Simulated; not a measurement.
TiO2:
Space group C2/m (No. 12); a = 12.1606 Å, b = 3.7300 Å, c = 6.5346 Å, α = γ = 90.00°, β = 106.95°

```csv
atom,site,symmetry,x,y,z
Ti,4i,m,0.1950,0.0000,0.2836
Ti,4i,m,0.1009,0.0000,0.7085
O,4i,m,0.0583,0.0000,0.3700
O,4i,m,0.3617,0.0000,0.2949
O,4i,m,0.1337,0.0000,0.0034
O,4i,m,0.2638,0.0000,0.6518
```
(The calculation used a cell of 12 atoms; values per cell refer to that cell.)

Relaxed at zero pressure with PBEsol in a plane-wave PAW code.

Task: The volume is lowered by 6 % and shape and atoms relax at that volume. What pressure results, and how do the axes share the change?

Result: 13.3 GPa; a -2.1 %, b -1.9 %, c -1.9 %; the energy rises by 28 meV/atom.

Task: The gap sampled on the k-mesh is 2.83 eV before. And after?

Result: 3.03 eV.

Task: Give the new structure.

Result: 
Space group C2/m (No. 12); a = 11.905 Å, b = 3.660 Å, c = 6.409 Å, α = 90.00°, β = 107.40°, γ = 90.00°

| atom | site | symmetry | x | y | z |
|---|---|---|---|---|---|
| Ti | 4i | m | 0.1936 | 0.0000 | 0.2839 |
| Ti | 4i | m | 0.1019 | 0.0000 | 0.7089 |
| O | 4i | m | 0.0589 | 0.0000 | 0.3739 |
| O | 4i | m | 0.3607 | 0.0000 | 0.2890 |
| O | 4i | m | 0.1251 | 0.0000 | 0.0028 |
| O | 4i | m | 0.2658 | 0.0000 | 0.6516 |

The phase is kept; no other phase was compared at this pressure.

The first step of the workflow began from a Materials Project structure, measured or hypothetical; the Crystallography Open Database copy checked does not list it. It is not the phase usual at ambient conditions (space group No. 61, 136, 141). Symmetry was held in the PBEsol relaxation; whether a distortion lowers the energy is not shown. The run is not spin-polarised.

Potentials: the earlier of the program's two PAW sets. The files were generated under PBE; for other functionals the program regenerates the frozen cores, and for LDA and PBEsol the local potential too.
